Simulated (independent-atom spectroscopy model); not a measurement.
Simulated survey. Each area is atoms × Dirac-Hartree-Slater cross section × dipole angular factor (unpolarised light) × TPP-2M mean free path, with flat transmission and tabulated elemental binding energies, so there are no chemical shifts. The TPP-2M gap parameter is set to 0, which shortens the paths if the solid is an insulator. Listed are full shells bound by more than 14 eV, with kinetic energy above 150 eV and area above 1 % of the strongest (a doublet is listed only if both partners pass the cuts on binding and kinetic energy, and then whole if its stronger partner passes 1 %); Auger lines and the 2s levels of N, O and F are left out, and shallow levels are bands in real solids. Conditions: photon energy 1486.7 eV, 45° between source and analyser; density 8.956 g/cm³.

**Question.** Every element of the compound shows at least one peak. Which elements are present, and in what ratio?

```
binding energy (eV)  relative intensity
               23.9                11.9
               24.9                 8.3
               30.8                16.3
               32.6                 8.5
               56.4                 8.0
               83.6                18.2
              137.1                 5.1
              202.3               100.0
              205.0                68.6
              360.6                98.4
              376.1                50.0
              466.6                35.0
              484.9                83.4
              493.2                57.3
              714.6                42.6
              756.5                20.1
              884.7                11.8
```

In this model the signal per atom, relative to the largest, is 1.00 for the peak at 484.9, 0.400 for the peak at 202.3.

**Answer.** Nb₃Sn. Assignments: 23.9 Sn 4d5/2, 24.9 Sn 4d3/2, 30.8 Nb 4p3/2, 32.6 Nb 4p1/2, 56.4 Nb 4s, 83.6 Sn 4p, 137.1 Sn 4s, 202.3 Nb 3d5/2, 205.0 Nb 3d3/2, 360.6 Nb 3p3/2, 376.1 Nb 3p1/2, 466.6 Nb 3s, 484.9 Sn 3d5/2, 493.2 Sn 3d3/2, 714.6 Sn 3p3/2, 756.5 Sn 3p1/2, 884.7 Sn 3s. Intensity over signal per atom gives Sn 83.4/1.00 ≈ 83, Nb 100.0/0.400 ≈ 250, in the ratio 1 : 3.
